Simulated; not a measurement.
TaP: computed property card

TaP:
Space group I4₁md (No. 109); a = b = 3.310 Å, c = 11.277 Å, α = β = γ = 90.00°

| atom | site | symmetry | x | y | z |
|---|---|---|---|---|---|
| Ta | 4a | 2mm. | 0.0000 | 0.0000 | 0.9994 |
| P | 4a | 2mm. | 0.0000 | 0.0000 | 0.4166 |
(The calculation used a cell of 4 atoms; values per cell refer to that cell.)

Space group I4_1md (No. 109); conventional cell a = b = 3.310 Å, c = 11.277 Å, α = β = γ = 90.00°.

Method: PBEsol (plane waves, PAW). Structure relaxed to zero pressure with the same functional. Other levels are named where they apply.

### Cell and energy

| Quantity | Value |
|---|---|
| Volume per atom | 15.44 Å³ |
| Density | 11.39 g/cm³ |
| Formation energy from the elements (no fitted shifts) | -1.04 eV/atom |

### Electronic structure

| Quantity | Value |
|---|---|
| Electronic character | no gap, with almost no states at the Fermi level (zero-gap or semimetallic) |
| Density of states at the Fermi level | 0.02 states/eV per atom (mean over ±0.08 eV) |
| Gap with spin–orbit coupling | none (metallic) |

### Mechanics

| Item | Result |
|---|---|
| Bulk modulus (Birch–Murnaghan fit) | 217 GPa |
| Pressure derivative B′ | 4.1 |

### Phonons

| Property | Value |
|---|---|
| Highest zone-centre frequency | 410 cm⁻¹ |
| Zone-centre stability | no imaginary mode at Γ |

The first step of the workflow began from a Materials Project structure, measured or hypothetical; the Crystallography Open Database copy checked does not list it. COD files the formula under space group No. 141, so this cell is another polymorph or a model. Its standing as an ambient phase is unchecked. The cell was relaxed with PBEsol under the symmetry of its start. No spin polarisation was allowed. A small band overlap can be real or an error of a semilocal functional. As this level gives no gap, phonon frequencies hold no LO–TO term and depend on the k-mesh and smearing (Fermi–Dirac, 0.1 eV here). The references are the lowest solids computed at this level, not always the standard phases. Scalar-relativistic: spin–orbit coupling is off unless named, which matters more the heavier the elements.

Potentials: the earlier of the program's two PAW sets. The files were generated under PBE; for other functionals the program regenerates the frozen cores, and for LDA and PBEsol the local potential too.
